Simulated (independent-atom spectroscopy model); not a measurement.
X-ray reflectivity of CaF₂ / WO₃ / Al₂O₃

Model calculation of the specular X-ray reflectivity by Parratt recursion with Névot-Croce roughness and Henke factors; no beam divergence or background; θ is the grazing angle of incidence, not 2θ. Photon energy 8047.8 eV; layers from the top.

```
layer  density (g/cm³)  thickness (nm)  roughness of its top (nm)
 CaF₂             2.84            19.9                       0.81
  WO₃             6.37            20.8                       0.22
Al₂O₃             3.95       substrate                       0.58
```

```csv
θ (°),log₁₀ R
0.07,-0.01
0.09,-0.01
0.11,-0.02
0.13,-0.02
0.15,-0.03
0.17,-0.03
0.19,-0.04
0.21,-0.05
0.23,-0.07
0.25,-0.12
0.27,-0.27
0.29,-0.63
0.31,-0.39
0.33,-0.38
0.35,-0.64
0.37,-1.33
0.39,-2.12
0.41,-2.48
0.43,-2.63
0.45,-1.86
0.47,-1.62
0.49,-1.67
0.51,-1.92
0.53,-2.23
0.55,-2.35
0.57,-2.45
0.59,-2.79
0.61,-3.40
0.63,-2.92
0.65,-2.56
0.67,-2.50
0.69,-2.62
0.71,-2.81
0.73,-2.88
0.75,-2.87
0.77,-2.97
0.79,-3.27
0.81,-3.77
0.83,-3.62
0.85,-3.29
0.87,-3.20
0.89,-3.28
0.91,-3.39
0.93,-3.39
0.95,-3.33
0.97,-3.37
0.99,-3.56
1.01,-3.92
1.03,-4.16
1.05,-3.97
```

The reflectivity stays below one half from 0.29° on. Away from its ends the grid shows 6 minima deeper than 0.02 in log₁₀ R, and log₁₀ R is -4.0 at 1.05°.
